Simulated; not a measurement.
Formation energies at 0 K from DFT-PBE with PAW potentials, against the elements in the same set-up, with no fitted corrections:

```csv
phase,ΔH_f (eV/atom)
"TaSe3, P2_1/m (Pearson symbol mP16)",-0.663
"TaSe2, P6_3/mmc (Ta on 2c, Se on 4f)",-0.822
"Ta2Se, P4/nmm (Ta on 2c, Ta on 2c, Se on 2c)",-0.452
```

**Question.** Is Ta2Se, P4/nmm (Ta on 2c, Ta on 2c, Se on 2c) stable against these phases and the elements?

**Answer.** The lowest competing mixture is 0.50 TaSe2 + 0.50 Ta (fractions of atoms) at -0.411 eV/atom, so it lies 41 meV/atom below it and is stable within this set. The full set behind this holds at least three quarters of the ordered compounds of these elements in the selection from the Crystallography Open Database that was checked; others could change the result.

Standing as an ambient phase not checked: Ta2Se, P4/nmm (Ta on 2c, Ta on 2c, Se on 2c); TaSe3, P2_1/m (Pearson symbol mP16); TaSe2, P6_3/mmc (Ta on 2c, Se on 4f). Began spin-polarised and lost the moments: TaSe2, P6_3/mmc (Ta on 2c, Se on 4f). Weakly bound layers, chains or molecules computed without a dispersion correction, so cells and soft constants are ill determined: Ta2Se, P4/nmm (Ta on 2c, Ta on 2c, Se on 2c); TaSe3, P2_1/m (Pearson symbol mP16); TaSe2, P6_3/mmc (Ta on 2c, Se on 4f). All cells were relaxed under the symmetry of their starts (and spin orders); stability against distortions was not tested throughout. Rows with no word on spin ran without spin polarisation. Spin–orbit coupling is left out wherever it is not named.

Potentials: the earlier of the program's two PAW sets.

Formation energies count from the lowest solids of the elements computed at the same level, not from gases.
